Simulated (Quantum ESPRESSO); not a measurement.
Field gradients of Li2O2 from PBE PAW (JTH datasets; density from pw.x of a modified build of Quantum ESPRESSO, gradients reconstructed from it by a script), 22.5 Ha, k-mesh 8×8×3 through Γ:

```xyz
8
Lattice="3.0716 0.0000 0.0000 -1.5358 2.6601 0.0000 0.0000 0.0000 7.7213" Properties=species:S:1:pos:R:3 pbc="T T T"
Li     0.0000     0.0000     0.0000
Li     0.0000     0.0000     3.8607
Li     0.0000     1.7734     1.9303
Li     1.5358     0.8867     5.7910
O      0.0000     1.7734     5.0202
O      1.5358     0.8867     2.7011
O      1.5358     0.8867     1.1595
O      0.0000     1.7734     6.5618
```
The cell was made here from a computed Materials Project entry: strained by +2 % along the unique axis and by -1 % across it, atoms relaxed (PBE without dispersion, pw.x of Quantum ESPRESSO, symmetry kept). The parent is Li2O2 in P6₃/mmc; whether this form has been observed was not checked. Stability against distortions was not tested.

Vzz is the sum of three terms, each taken along its main axis: the smooth valence density, the ions (nucleus and frozen core) with the augmentation charges of all other spheres, and the all-electron minus smooth density in the atom's own sphere. The split hangs on the datasets.  Cores are frozen. Against all-electron runs on small test molecules, this scheme's |Vzz| missed by −2 to +6 % on O.

```
site                  smooth valence density  ions and other spheres  own sphere  Vzz (a.u.)
--------------------  ----------------------  ----------------------  ----------  ----------
O (atoms 5, 6, 7, 8)                   0.428                   0.330           …           …
```

**Question.** What belongs in the gaps?

**Answer.** 
- O (atoms 5, 6, 7, 8), own sphere: 2.418
- O (atoms 5, 6, 7, 8), Vzz (a.u.): 3.176
